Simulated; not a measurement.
## EuNi₃ in the AuCu3-type structure

Computed with an electronic-structure code (plane waves, PAW, 420 eV cutoff): PBE+U (U_eff = 6 eV on Eu 4f), scalar-relativistic, collinear spin, Γ-centred 8×8×8 mesh, 0.05 eV Gaussian smearing. The datasets are the program's generated set soft_2.

```
Eu Ni
1.0
     3.95708    0.00000    0.00000
     0.00000    3.95708    0.00000
     0.00000    0.00000    3.95708
Eu Ni
1 3
Direct
  0.00000 0.00000 0.00000
  0.00000 0.50000 0.50000
  0.50000 0.50000 0.00000
  0.50000 0.00000 0.50000
```

This is a trial structure made by placing the elements on a prototype's sites, so it needn't be the stable form.

Magnetic state: ferrimagnetic, site spin moments Eu 6.77; Ni -0.41 μB.

The cell above was scaled in volume, its shape and atoms being fixed by the lattice's symmetry. Energies are counted from the cell above.

```csv
V (Å³/atom),ΔE (meV/atom),P from the stress (GPa)
14.639,14.21,5.62
14.871,7.31,3.91
15.181,1.77,1.85
15.491,0.00,0.00
15.800,1.61,-1.65
16.110,6.24,-3.11
16.575,18.11,-5.03
17.040,35.09,-6.64
```

Problem. Do the energies and the pressures agree? Compare −ΔE/ΔV between neighbouring points (1 meV/Å³ = 0.1602 GPa) with the mean of their pressures.

Solution. 
```json
{"interval (Å³/atom)": "14.64 to 14.87", "−ΔE/ΔV (GPa)": "4.8", "mean P (GPa)": "4.8"}
{"interval (Å³/atom)": "14.87 to 15.18", "−ΔE/ΔV (GPa)": "2.9", "mean P (GPa)": "2.9"}
{"interval (Å³/atom)": "15.18 to 15.49", "−ΔE/ΔV (GPa)": "0.9", "mean P (GPa)": "0.9"}
{"interval (Å³/atom)": "15.49 to 15.80", "−ΔE/ΔV (GPa)": "-0.8", "mean P (GPa)": "-0.8"}
{"interval (Å³/atom)": "15.80 to 16.11", "−ΔE/ΔV (GPa)": "-2.4", "mean P (GPa)": "-2.4"}
{"interval (Å³/atom)": "16.11 to 16.57", "−ΔE/ΔV (GPa)": "-4.1", "mean P (GPa)": "-4.1"}
{"interval (Å³/atom)": "16.57 to 17.04", "−ΔE/ΔV (GPa)": "-5.9", "mean P (GPa)": "-5.8"}
```
They differ by 0.02 GPa at most.

Problem. What do the two routes give for V0, B0 and B0′?

Solution. A third-order Birch–Murnaghan fit of the energies: V0 = 15.49 Å³/atom, B0 = 87 GPa, B0′ = 4.7. A polynomial of P in ln V, with B = −dP/d ln V at P = 0: V0 = 15.49 Å³/atom, B0 = 87 GPa, B0′ = 4.7.

B0·V0 = 87.1 GPa × 15.49 Å³ = 8.42 eV/atom sets the scale: near the minimum ΔE ≈ ½ B0 V0 x², with x = V/V0 − 1, and a pressure of 0.9 GPa squeezes the volume by about 1 %. At the ends of the curve: x = −5.5 % predicts 12.8 meV/atom and the run gives 14.2; x = +10.0 % predicts 42.0 meV/atom and the run gives 35.1. The curve is steeper than the parabola on the compressed side and flatter on the expanded side: the bulk modulus rises with pressure.

Scalar-relativistic only: spin–orbit splittings of the heavy atoms' levels are missing. The run wasn't fully tested for a lower electronic state. Site moments are of spin, integrated over atomic spheres.

Timing: 8 of the runs behind this (inputs of 4 atoms) took 14 to 42 s of wall time each (median 16 s), on 2 threads of Arm Neoverse V1. Launch command: `dft run input.yaml --threads 2 --pin off --max-ram 2662MiB --backend cpu --events-out ev --progress --plain --runs-dir out`. The hosts were shared, and the program was a development build.
